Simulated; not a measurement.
Simulated powder pattern, Co Kα, λ = 1.79026 Å (kinematic, ideal powder, no thermal factors, no anomalous dispersion; the 30 strongest lines at most, above 1 %, up to 2θ = 90°):

```
2θ (°)  d (Å)  I/Imax (%)
------  -----  ----------
28.74   3.606         100
33.31   3.123          24
47.82   2.208          64
56.76   1.883          46
59.53   1.803         7.1
69.95   1.562         9.9
77.31   1.433          19
79.71   1.397          10
89.18   1.275          21
```

The pattern belongs to a structure relaxed with PBE (plane waves, PAW).

Q: Which of these materials gives this?
(A) NaF, rock salt
(B) SrCl2, fluorite
(C) BaS, rock salt
(D) BaF2, fluorite

A: D, BaF2, fluorite

Q: Give the lattice parameters.

A: a = 6.246 Å.

Space group Fm-3m (fluorite). The cell was relaxed with PBE under the symmetry of its start. Spin–orbit coupling is left out wherever it is not named.

Potentials: the later of the program's two PAW sets.
